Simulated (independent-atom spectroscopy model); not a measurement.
Simulated for a thin foil from relativistic binary-encounter-Bethe cross sections with tabulated yields, Coster-Kronig feeding and branching; no absorption or detector response. Only a fixed set of main lines is modelled (Kα, Kβ; from Sc Lℓ, Lη, Lα, Lβ1-4,6,15, Lγ1-3; from Gd Mα and Mβ, which are rough), and Siegbahn partners within 80 eV are merged at their weighted mean. Lines under 0.5 % are left out. Conditions: 60 keV beam, spectrum up to 20 keV.

Q: Which composition gives this spectrum?

| energy (keV) | relative intensity |
| --- | --- |
| 2.503 | 3.7 |
| 2.660 | 1.1 |
| 2.838 | 100.0 |
| 2.990 | 37.0 |
| 3.045 | 3.4 |
| 3.062 | 8.5 |
| 3.087 | 0.69 |
| 3.172 | 8.1 |
| 3.272 | 1.1 |
| 3.329 | 3.1 |
| 3.443 | 90.8 |
| 3.553 | 1.5 |
| 3.663 | 38.1 |
| 3.734 | 15.8 |
| 3.792 | 0.69 |
| 3.905 | 10.8 |
| 4.132 | 4.6 |
| 4.289 | 3.2 |
| 4.376 | 3.1 |
| 4.730 | 0.98 |
| 4.838 | 81.8 |
| 5.263 | 35.6 |
| 5.276 | 5.4 |
| 5.363 | 8.2 |
| 5.434 | 0.73 |
| 5.613 | 13.3 |
| 6.054 | 5.9 |
| 6.335 | 3.2 |

In this model the signal per atom, relative to the largest, is 1.00 for the peak at 2.838, 0.908 for the peak at 3.443, 0.818 for the peak at 4.838.

A. CeSnPd
B. Ce₂SnPd₂
C. CeSn₂Pd₂
D. CeSn₄Pd₂

A: A. Assignments: 2.503 Pd Lℓ, 2.660 Pd Lη, 2.838 Pd Lα1,2, 2.990 Pd Lβ1, 3.045 Sn Lℓ, 3.062 Pd Lβ3,4, 3.087 Pd Lβ6, 3.172 Pd Lβ2,15, 3.272 Sn Lη, 3.329 Pd Lγ1, 3.443 Sn Lα1,2, 3.553 Pd Lγ2,3, 3.663 Sn Lβ1, 3.734 Sn Lβ3,4, 3.792 Sn Lβ6, 3.905 Sn Lβ2,15, 4.132 Sn Lγ1, 4.289 Ce Lℓ, 4.376 Sn Lγ2,3, 4.730 Ce Lη, 4.838 Ce Lα1,2, 5.263 Ce Lβ1, 5.276 Ce Lβ4, 5.363 Ce Lβ3, 5.434 Ce Lβ6, 5.613 Ce Lβ2,15, 6.054 Ce Lγ1, 6.335 Ce Lγ2,3. Intensity over signal per atom gives Pd 100.0/1.00 ≈ 100, Sn 90.8/0.908 ≈ 100, Ce 81.8/0.818 ≈ 100, in the ratio 1 : 1 : 1.
